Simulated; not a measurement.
With DFT-r²SCAN+D4 with PAW potentials, Ge in the hexagonal phase (P6_3/mmc; Ge on 4e, Ge on 4f) relaxes to a = 3.990 Å, c = 13.103 Å. Ge on 4e has 4 nearest neighbours from 2.44 Å (tetrahedral); Ge on 4f has 4 nearest neighbours from 2.45 Å (tetrahedral).

The Kohn–Sham gap is 0.30 eV (smallest direct gap 0.30 eV). The valence maximum lies at Γ and the conduction minimum on the Γ–A line, 9 % of the way from Γ (2 equivalent valleys).

The first step of the workflow began from a Materials Project structure, measured or hypothetical; the Crystallography Open Database copy checked does not list it. It is not the phase usual at ambient conditions (space group No. 227). The r²SCAN+D4 relaxation kept the symmetry of its start; its stability against distortions is not shown here. Scalar-relativistic: spin–orbit coupling is off unless named, which matters more the heavier the elements.

Potentials: the later of the program's two PAW sets.
